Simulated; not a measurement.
A bilayer cut from bulk MoS2 (2H-MoS2 type, space group P6_3/mmc), in the bulk's stacking and in-plane cell, with 15 Å of vacuum. The upper layer (atoms 4 to 6) slides over the lower.

```yaml
crystal:
  lattice:
    - [3.14937, 0.00000, 0.00000]
    - [1.57469, 2.72744, 0.00000]
    - [0.00000, 0.00000, 24.17674]
  atoms:
    - { symbol: S, position: [0.33333, 0.33333, 0.30980] }
    - { symbol: Mo, position: [0.66667, 0.66667, 0.37467] }
    - { symbol: S, position: [0.33333, 0.33333, 0.43948] }
    - { symbol: S, position: [0.66667, 0.66667, 0.56052] }
    - { symbol: Mo, position: [0.33333, 0.33333, 0.62533] }
    - { symbol: S, position: [0.66667, 0.66667, 0.69020] }
```

In-plane vectors a = (3.149, 0.000) Å, b = (1.575, 2.727) Å, area 8.59 Å². The shift is s times the vector a + b (length 5.455 Å), so s = 1 restores the start. Atoms relax along the normal only. γ = [E(shift) − E(0)] / area.

These are PBE-D3(BJ) (plane waves to 420 eV, PAW, scalar-relativistic) values and carry that method's errors. k mesh 12×12×1 (Γ-centred), Fermi-Dirac smearing 0.05 eV. Energies are extrapolated to zero smearing. MoS2 is run without spin polarisation. MoS2 was relaxed with its symmetry unable to fall. The zero of γ is zero shift.

```
s      γ (mJ/m²)
-----  ---------
0.000          0
0.083         23
0.167         48
0.250         47
0.333         35
0.417         61
0.500        113
0.583        150
0.667        162
0.750        149
0.833   withheld
0.917         37
```

Task: Fit a Fourier form (three harmonics of 1 − cos and sin) to the given rows and predict γ at s = 0.833.

Result: Least squares on the 11 given rows: γ = (44.8)·[1 − cos(2πs)] + (-51.9)·sin(2πs) + (20.7)·[1 − cos(4πs)] + (21.2)·sin(4πs) + (11.6)·[1 − cos(6πs)], in mJ/m²; root-mean-square residual 1.2 mJ/m². At 0.833 the fit gives 103 mJ/m²; the calculation gives 106 mJ/m², so the interpolation is off by -3 (-2.8 %). 

(The slope of γ gives the shear force per area between the displaced halves; near zero shift its curvature is an elastic stiffness.)
